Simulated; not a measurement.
## Formation energy of AcSb, relaxed from a CuPt-type start to space group Fm-3m (read at 0.02 Å)

Computed with an electronic-structure code (plane waves, PAW, 600 eV cutoff): PBEsol, scalar-relativistic, no spin polarisation, Γ-centred 8×8×8 mesh, 0.05 eV Gaussian smearing; PAW files: the program's generated set soft_2.

This is a trial structure made by placing the elements on a prototype's sites, so it needn't be the stable form.

It takes space group Fm-3m (No. 225, cubic). Conventional cell: a = 6.698 Å, b = 6.698 Å, c = 6.698 Å, α = 90.00°, β = 90.00°, γ = 90.00°. Ac (site symmetry m-3m) has 6 Sb at 3.35 Å as nearest neighbours. Around Sb (site symmetry m-3m) lie 6 Ac at 3.35 Å. (Shells end 15 % past the nearest neighbour.)

The elements were computed in their standard states with the same datasets, cutoff and functional (metals past bismuth relaxed, though not below 94.5 % of their measured volumes, the rest of the way estimated from pressure and bulk modulus). Absolute energies hang on the potentials; compare differences alone.

Energy of the relaxed cell (2 atoms, smearing extrapolated to zero): -22268.869 eV. Elements, in eV/atom: Ac -15858.377, Sb -6408.087.

Question: What is the formation energy?

Answer: [-22268.869 − (1 × -15858.377 + 1 × -6408.087)] / 2 = -1.20 eV/atom, or -116 kJ per mole of atoms.

The value is for 0 K, without zero-point energy. A negative value shows stability against the elements alone, not against other compounds or structures.

Formal charges Ac³⁺, Sb³⁻ balance and leave closed shells on every ion, yet the run finds no gap: the anions' valence bands overlap the cations' empty bands by 0.4 eV on the mesh. Semilocal functionals make gaps too small, by up to about 1 eV in such compounds, so the real crystal may have a narrow gap or be a semimetal.

These numbers lack spin–orbit coupling.

Wall times with 2 atoms in the input, where recorded: PBEsol fixed-volume relaxation (4 runs), 18 to 20 s each; PBEsol single point, 28 s. They ran on 4 threads (processor not recorded). Each time covers all that its run computed. The program was a development build.
